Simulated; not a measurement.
Input file for the program:

Input:
```yaml
crystal:
  lattice:
    - [6.2901224991, 1.6054188291, 0.0]
    - [-6.2901224991, 1.6054188291, 0.0]
    - [-2.300172879, 0.0, 5.2148767464]
  atoms:
    - { symbol: S, position: [0.8631406286, 0.1368593714, 0.1826396609] }
    - { symbol: S, position: [0.3994436505, 0.6005563495, 0.7169860987] }
    - { symbol: S, position: [0.6005563495, 0.3994436505, 0.2830139013] }
    - { symbol: S, position: [0.1368593714, 0.8631406286, 0.8173603391] }
    - { symbol: W, position: [0.2434869368, 0.7565130632, 0.2949936724] }
    - { symbol: W, position: [0.7565130632, 0.2434869368, 0.7050063276] }
kpoints:
  mp_grid: { grid: [13, 13, 8] }
  band_path:
    path:
      - [[0.0, 0.0, 0.0], [0.2694537398, 0.2694537398, 0.0]]  # Γ-C
      - [[-0.2694537398, 0.7305462602, 0.0], [-0.5, 0.5, 0.0], [0.0, 0.0, 0.0], [-0.5, 0.5, 0.5], [-0.2521252791, 0.7478747209, 0.5]]  # C_2-Y_2-Γ-M_2-D
      - [[0.2521252791, 0.2521252791, 0.5], [0.0, 0.0, 0.5], [0.0, 0.0, 0.0]]  # D_2-A-Γ
      - [[0.0, 0.5, 0.5], [0.0, 0.0, 0.0], [0.0, 0.5, 0.0]]  # L_2-Γ-V_2
    npoints: 12
basis: { xc_grid: 2 }
hamiltonian:
  xc: pbe
  dispersion: d3bj
  pseudopotentials: { paw: { folder: ./paw }, kind: paw }
scf:
  n_extra_bands: 12
  convergence: { dr2_threshold: 0.0000000001 }
  occupations: { method: gaussian, width: 0.05 }
checkpoint: { write: metal.run }
output:
  forces: true
  stress: true
  eigenvalues: true
  cutoff_correction: 700 eV
  dos:
    e_range: [-15.0, 12.0]
    de: 0.05
    nscf_kmesh: { grid: [20, 20, 12] }
    projected: { site_lists: { cell: [S, W] } }
```

Output (shortened):

```
basis.fft_grid_basis auto: the FFT boxes are laid along the combinations [[1, 1, 0], [0, 1, 0], [0, 0, 1]] of the cell's own vectors, 3.211, 6.492 and 5.700 Å …
Pseudopotential: S, paw, valence charge 6
Pseudopotential: W, paw, valence charge 14
Functional definition: PBE
Crystal: 6 atoms, lattice volume = 105.323 Å³
Basis set: ecut = 420 eV, 2065 PW (Γ), FFT grids on a1+a2, a2, a3, exchange–correlation on 48×90×80 points (8 copies of the dense FFT grid, shifted against one another)
Bands: 38, of which v1, the nominal top of the filled ones, is band 26 counted from 1 (25 counted from 0)
Symmetry: 4 space group operations
Space group: C2/m (ITA 12), of the structure as read, at distance tolerance 4.7e-5 Å
k-points: 371 of 1352
SCF iter   1: F=—  HF=-24387.252551 eV  |F-HF|=—  |Δ(HF+E_count)|=         —  Δρ=4.31e-2  dr2=2.94e0  ethr=3.10e-3  ⟨swp⟩=7.8  Hψ=74189  notcnv=0  defer=408
preconditioner: auto → Kerker (q_TF=auto, 2.426 Å⁻¹)
SCF iter   2: F=—  HF=-24386.755266 eV  |F-HF|=—  |Δ(HF+E_count)|=   4.97e-1  Δρ=2.67e-2  dr2=1.36e0  ethr=3.10e-3  ⟨swp⟩=2.0  Hψ=19852  notcnv=0  defer=1455
SCF iter   3: F=—  HF=-24386.423818 eV  |F-HF|=—  |Δ(HF+E_count)|=   3.31e-1  Δρ=6.11e-3  dr2=4.81e-2  ethr=2.62e-3  ⟨swp⟩=2.9  Hψ=21723  notcnv=0  defer=1546
SCF iter   4: F=—  HF=-24386.426817 eV  |F-HF|=—  |Δ(HF+E_count)|=   3.00e-3  Δρ=2.45e-3  dr2=2.04e-2  ethr=9.26e-5  ⟨swp⟩=2.3  Hψ=24589  notcnv=0  defer=1559
SCF iter   5: F=—  HF=-24386.423615 eV  |F-HF|=—  |Δ(HF+E_count)|=   3.20e-3  Δρ=7.65e-4  dr2=1.53e-3  ethr=3.93e-5  ⟨swp⟩=2.0  Hψ=17588  notcnv=0  defer=1559
SCF iter   6: F=—  HF=-24386.423820 eV  |F-HF|=—  |Δ(HF+E_count)|=   2.05e-4  Δρ=1.48e-4  dr2=4.87e-5  ethr=2.94e-6  ⟨swp⟩=2.2  Hψ=19683  notcnv=0  defer=1559
SCF iter   7: F=—  HF=-24386.423861 eV  |F-HF|=—  |Δ(HF+E_count)|=   4.13e-5  Δρ=5.37e-5  dr2=5.62e-6  ethr=9.36e-8  ⟨swp⟩=2.2  Hψ=20171  notcnv=0  defer=1559
SCF iter   8: F=—  HF=-24386.423865 eV  |F-HF|=—  |Δ(HF+E_count)|=   3.73e-6  Δρ=1.24e-5  dr2=5.02e-7  ethr=1.08e-8  ⟨swp⟩=2.0  Hψ=18753  notcnv=0  defer=1559
SCF iter  12: F=-24386.423865 eV  HF=-24386.423865 eV  |F-HF|=1.82e-11  |Δ(HF+E_count)|=  1.02e-10  Δρ=1.38e-7  dr2=2.86e-11  ethr=1.00e-12  ⟨swp⟩=14.0  Hψ=72522  notcnv=0
SCF 1 converged in 12 iterations: F = -24386.423865 eV  dr2 = 2.86e-11
NSCF: frozen V_eff on 112 k-points
NSCF: frozen V_eff on 1272 k-points
SCF converged after 12 iterations
Free energy (F): -24386.423865 eV
Harris-Foulkes:  -24386.423865 eV  (|F-HF|=1.82e-11)
Internal energy: -24386.420859 eV  (E = F + TS)
E sigma→0 (E₀):  -24386.422362 eV
Entropy (-TS):   -0.003006 eV (-0.501 meV/atom)
Estimated correction to a cutoff of 700 eV: -0.005901 eV
Fermi energy:    11.464829 eV
--- Per-component energies (eV) ---
  E_band       = -363.799774
  E_kinetic    = 1269.133640
  E_local      = -3121.696429  (includes V_loc(G=0)·N_el)
  E_nonlocal   = 87.856512
  E_hartree    = 1279.241327
  E_xc         = -891.784309
  E_vxc        = -794.758080  (∫ρ·V_xc dr)
  E_paw        = -19589.547571  (= ΣΔE_a)
  E_vpaw       = -362.818373  (= ΣTr[D̂ρ^β])
  E_aug_tail   = 0.000304  (compensation charges beyond the density's cutoff)
  E_ewald      = -3417.018548
  E_disp       = -2.605785  (pairwise vdW)
  E_smearing   = -0.003006  (= −TS)
  E_closure    =  0.000000  (closes the sum)
  Σ components = -24386.423865   (vs F -24386.423865, Δ=0.00e0)
  [band-id]    e_kinetic+e_local+e_nonlocal+2·e_hartree+e_vxc+e_vpaw+e_augmentation_tail = -363.799772   (vs E_band -363.799774, Δ=2.13e-6)
--- Forces (eV/Å), atoms counted from 1 ---
  atom   1  S      0.00032751     0.00000000     0.00026146
  atom   2  S     -0.00091021     0.00000000    -0.00055227
  atom   3  S      0.00091021     0.00000000     0.00055227
  atom   4  S     -0.00032751     0.00000000    -0.00026146
  atom   5  W     -0.00041115     0.00000000     0.00069396
  atom   6  W      0.00041115     0.00000000    -0.00069396
  max |Σ_I F_I| component: 0.0 eV/Å
--- Stress (GPa, compression-positive) ---
       -0.003858       0.000000       0.000647
        0.000000       0.002841       0.000000
        0.000647       0.000000      -0.004034
  P = ⅓ Tr σ = -0.0017 GPa (-0.017 kbar)
--- Band table (eV; the first three rows and the last of 371) ---
  k-point 0: bands = ["-62.7694", "-62.7195", "-27.2649", "-27.0791", "-27.0467", "-26.8884", "-26.8733", "-26.6867", "-3.5917", "-1.8730", "-1.1716", "-0.9893", "4.4689", "4.5969", "6.0338", "6.6638", "7.5479", "7.7059", "8.1916", "9.4067", "9.5702", …
  k-point 1: bands = ["-62.7693", "-62.7196", "-27.2607", "-27.0786", "-27.0467", "-26.8890", "-26.8740", "-26.6906", "-3.5224", "-1.9126", "-1.2375", "-1.0045", "4.3725", "4.8507", "5.8901", "6.9448", "7.5691", "7.7511", "8.0782", "9.2428", "9.6198", …
  k-point 2: bands = ["-62.7691", "-62.7198", "-27.2504", "-27.0772", "-27.0468", "-26.8904", "-26.8754", "-26.7005", "-3.3219", "-2.0396", "-1.4069", "-1.0347", "4.4638", "5.0598", "5.9889", "7.0729", "7.6273", "7.8650", "7.9483", "9.0515", "9.6395", …
  k-point 370: bands = ["-62.7693", "-62.7196", "-27.2608", "-27.0786", "-27.0468", "-26.8889", "-26.8739", "-26.6907", "-3.1500", "-2.1845", "-1.4158", "-1.2793", "4.7694", "5.8448", "6.4147", "6.8439", "7.5271", "7.7015", "7.8226", "8.1997", "8.8122", …
```

Cost: about 9 core-minutes (a rough figure) on shared cores.

The start of the workflow was typed in or built on a structure type; neither database checked (COD, Materials Project) lists it. It is not the phase usual at ambient conditions (space group No. 194). The cell was relaxed with PBE+D3(BJ) under the symmetry of its start; whether a distortion lowers the energy is not shown. No spin polarisation was allowed. Spin–orbit coupling is left out wherever it is not named.

Potentials: the earlier of the program's two PAW sets.

The program is a plane-wave DFT code.
